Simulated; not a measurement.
**KNbSe2: pressure and gap against volume**

A database entry relaxed whole under r2SCAN (P6_3/mmc):

```
K Nb Se
1.0
     3.61315    0.00000    0.00000
    -1.80657    3.12908    0.00000
     0.00000    0.00000   16.23424
K Nb Se
2 2 4
Direct
  0.00000 0.00000 0.00000
  0.00000 0.00000 0.50000
  0.00000 0.00000 0.25000
  0.00000 0.00000 0.75000
  0.33333 0.66667 0.15012
  0.66667 0.33333 0.65012
  0.33333 0.66667 0.34988
  0.66667 0.33333 0.84988
```

The cell was scaled uniformly, its shape held, and the atoms relaxed at each volume with plane-wave PAW DFT (r2SCAN, 500 eV, 12×12×2 Γ-centred mesh, fermi-dirac occupations of width 0.020 eV; no spin, no spin-orbit coupling). One row is withheld.

```
volume (Å³/atom)  energy over the lowest (meV/atom)  pressure (GPa)  gap over mesh and path (eV)
          21.566                               18.2            4.51                         0.99
          22.025                                  ?               ?                            ?
          22.484                                1.8            1.33                         0.92
          22.943                                0.0           -0.01                         0.88
          23.402                                1.8           -1.21                         0.84
          23.860                                6.8           -2.27                         0.80
          24.319                               14.8           -3.22                         0.73
```

Task: Fit the pressures of the other rows to the third-order Birch-Murnaghan form.

Result: With f = [(V₀/V)^(2/3) − 1]/2 and P = 3B₀f(1 + 2f)^(5/2)[1 + 3(B₀′ − 4)f/2], least squares gives V₀ = 22.94 Å³ an atom, B₀ = 63.3 GPa and B₀′ = 4.7; the rows miss the fit by less than 0.01 GPa. The slope of the energies differs from these pressures by less than 0.05 GPa.

Task: How does the gap move with volume?

Result: It runs from 0.99 eV at the smallest volume to 0.73 eV at the largest, not along one parabola: a band edge changes its place in the zone on the way, so no one slope is given.

Task: What does the withheld row hold?

Result: The fit gives 2.83 GPa at 22.025 Å³; the run gave 2.85 GPa and 7.8 meV an atom. Its gap is 0.95 eV.

Caveats: the shape of the cell was held, so B₀ is an upper bound where the axes differ in stiffness; 0 K, fixed nuclei; the symmetry was kept, and this need not be the phase that is stable at 0 K; one mesh for all volumes; r2SCAN gaps lie as a rule under measured ones; the relaxed cell lies far from the entry, by an error of the functional or of the entry; no spin-orbit coupling, which narrows gaps of heavier elements; pressure is positive in compression.

Run times: 8 timed runs behind this (inputs of 8 atoms) needed 82 s to 2.3 min of wall time each (median 1.8 min), on 2 threads of Intel Xeon Platinum 8488C (Sapphire Rapids). Launch command: `dft run input.yaml --threads 2 --pin off --max-ram 5632MiB --backend cpu --events-out ev --progress --plain --runs-dir out`. The hosts were shared with other jobs. The program was a development build.
